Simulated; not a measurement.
Here is the system:

MoN:
```cif
data_Mo2N2
_chemical_formula_sum 'Mo2 N2'
_space_group_name_H-M_alt 'P 1'
_space_group_IT_number 1
_cell_length_a 2.83117
_cell_length_b 2.83117
_cell_length_c 5.63608
_cell_angle_alpha 90.000
_cell_angle_beta 90.000
_cell_angle_gamma 120.000
loop_
_space_group_symop_operation_xyz
  'x, y, z'
loop_
_atom_site_label
_atom_site_type_symbol
_atom_site_fract_x
_atom_site_fract_y
_atom_site_fract_z
_atom_site_occupancy
Mo1 Mo 0.00000 0.00000 0.00000 1
Mo2 Mo 0.00000 0.00000 0.50000 1
N1 N 0.66667 0.33333 0.25000 1
N2 N 0.33333 0.66667 0.75000 1
```

This is the PBEsol-relaxed structure.

Task: All from PBEsol in a plane-wave PAW code, unless another level is named. Give the electronic character.

Result: metallic (no gap).

Task: Next, the density of states at the Fermi level?

Result: 0.46 states/eV per atom (mean over ±0.08 eV).

Task: What about the formation energy from the elements (no fitted shifts)?

Result: -590 meV/atom.

Task: And the gap with spin–orbit coupling?

Result: none (metallic).

Space group P6_3/mmc (NiAs type). The first step of the workflow began from a Materials Project structure, measured or hypothetical; the Crystallography Open Database copy checked does not list it. COD files the formula under space group No. 186, so this cell is another polymorph or a model. Its standing as an ambient phase is unchecked. The cell was relaxed with PBEsol under the symmetry of its start; whether a distortion lowers the energy is not shown. No spin polarisation was allowed. The references are the lowest solids computed at this level, not always the standard phases (solids in place of the gases). Spin–orbit coupling is left out wherever it is not named.

Potentials: the later of the program's two PAW sets.
